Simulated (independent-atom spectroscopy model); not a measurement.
# EuAgSeF: microprobe k-ratios

Material: EuAgSeF, density 7.47 g/cm³ (from a cell in the Crystallography Open Database). k-ratios are calculated against notional pure-element standards by Monte Carlo with 8000 tracks; absorption is included, secondary fluorescence is not, and H to Be give no line. Absorption of lines under 1 keV comes from tables that are poor there, so their k-ratios are uncertain by tens of per cent; lines near an edge of the matrix are ill-defined too.

Beam 25 keV at normal incidence, take-off angle 52.5°.

```tsv
line	mass share (%)	k-ratio	k / mass fraction	escaping fraction	mean depth (nm)
Eu Lα	42.5	0.396	0.93	0.88	470
Ag Lα	30.1	0.253	0.84	0.65	530
Se Lα	22.1	0.0984	0.45	0.26	560
F Kα	5.3	0.0154	0.29	0.13	590
```

Run: 1.2 s of CPU time on 1 thread of Intel(R) Xeon(R) Processor @ 2.60GHz (shared host), peak memory 0.87 GiB. The time includes the standards where they had not yet been cached.
